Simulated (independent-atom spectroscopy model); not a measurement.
**MgO: calculated X-ray and electron spectroscopy data**

Density 3.58 g/cm³ (nominal value); formula mass 40.3 g/mol; mass fractions Mg 60.3 %, O 39.7 %.

**Core-loss edges.** Calculated core-loss signals from Born partial cross sections, each subshell integrated from its own tabulated edge; fine structure, white lines and giant resonances are missing. Listed are K, p, d and f edges from 35 to 3200 eV; where a pair is split by more than 0.35 of the window only the lower edge is given, and overlap of windows is ignored.

Conditions: 300 keV beam, collection semi-angle 20 mrad, window 200 eV.

```
edge (eV)  assignment  relative intensity  cross section (b)
       49     Mg L2,3               100.0             199000
      532         O K                 1.3               2550
     1303        Mg K                0.20                408
```

**Photoelectron survey.** Peak areas are calculated for a homogeneous solid (computed cross sections, dipole angular factors, TPP-2M paths, tabulated binding energies of the elements, no chemical shifts). The TPP-2M gap parameter is 7.8 eV. At this photon energy non-dipole terms are ignored and TPP-2M is extrapolated. Listed are full shells bound by more than 14 eV, with kinetic energy above 150 eV and area above 1 % of the strongest (a doublet is listed only if both partners pass the cuts on binding and kinetic energy, and then whole if its stronger partner passes 1 %); Auger lines and the 2s levels of N, O and F are left out, and shallow levels are bands in real solids.

Conditions: photon energy 5414.7 eV, 90° between source and analyser.

Peaks as binding energy (eV) (assignment, relative intensity): 88.6 (Mg 2s, 7.1), 532.0 (O 1s, 22.7), 1303.0 (Mg 1s, 100.0).

**X-ray fluorescence.** Simulated primary fluorescence of a thick homogeneous sample (Sherman equation, xraylib cascade cross sections); no secondary enhancement or detector response. Only a fixed set of main lines is modelled (Kα, Kβ; from Sc Lℓ, Lη, Lα, Lβ1-4,6,15, Lγ1-3; from Gd Mα and Mβ, which are rough), and Siegbahn partners within 80 eV are merged at their weighted mean. Lines under 1 keV or 0.3 % are left out.

Conditions: 12 keV photons, incidence 90°, take-off 30° from the surface.

| energy (keV) | assignment | relative intensity | depth (μm) |
| --- | --- | --- | --- |
| 1.254 | Mg Kα1,2 | 100.0 | 1.1 |

The depth is the 1/e sampling depth of each line in this geometry.

**Electron mean free paths.** Calculated: TPP-2M for λ, Dirac partial waves of free atoms for elastic scattering, and the effective attenuation length L = λ(1 − 0.738 ω), ω being the single-scattering albedo. The TPP-2M gap parameter is 7.8 eV. Both formulas are extrapolated above 2 keV.

TPP-2M valence count per formula unit: 8; free-electron plasmon energy 24.3 eV.

```csv
energy (eV),inelastic λ (nm),elastic (nm),transport (nm),albedo,attenuation length (nm)
200,0.835,0.399,1.15,0.420,0.576
598,1.66,0.823,5.11,0.245,1.36
700,1.86,0.919,6.44,0.224,1.55
1000,2.43,1.19,11.1,0.180,2.11
2000,4.18,2.05,33.8,0.110,3.84
3000,5.81,2.88,66.6,0.080,5.47
8000,13.2,6.91,368,0.035,12.8
10000,15.9,8.46,545,0.028,15.6
```
